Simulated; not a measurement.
Here is the system:

GaPt3N:
```yaml
crystal:
  lattice:
    - [4.20300, 0.00000, 0.00000]
    - [0.00000, 4.20300, 0.00000]
    - [0.00000, 0.00000, 4.20300]
  atoms:
    - { symbol: Ga, position: [0.00000, 0.00000, 0.00000] }
    - { symbol: Pt, position: [0.00000, 0.50000, 0.50000] }
    - { symbol: Pt, position: [0.50000, 0.00000, 0.50000] }
    - { symbol: Pt, position: [0.50000, 0.50000, 0.00000] }
    - { symbol: N, position: [0.50000, 0.50000, 0.50000] }
```

This is the PBE-relaxed structure.

**Question.** All from PBE in a plane-wave PAW code, unless another level is named. Estimate the electronic character.

**Answer.** metallic (no gap).

**Question.** What about the formation energy from the elements (no fitted shifts)?

**Answer.** 0.49 eV/atom.

**Question.** And the density of states at the Fermi level?

**Answer.** 0.98 states/eV per atom (mean over ±0.08 eV).

**Question.** And the gap with spin–orbit coupling?

**Answer.** none (metallic).

Space group Pm-3m (anti-perovskite). The start of the workflow was typed in or built on a structure type; neither database checked (COD, Materials Project) lists it. Whether it is the stable phase at ambient conditions was not checked. Symmetry was held in the PBE relaxation; its stability against distortions is not shown here. The run is not spin-polarised. The volume moved by 24 % from the start of the relaxation. Its formation energy is positive at this level, so the cell may be metastable or incomplete. The references are the lowest solids computed at this level, not always the standard phases (solids in place of the gases). Scalar-relativistic: spin–orbit coupling is off unless named, which matters more the heavier the elements.

Potentials: the earlier of the program's two PAW sets.
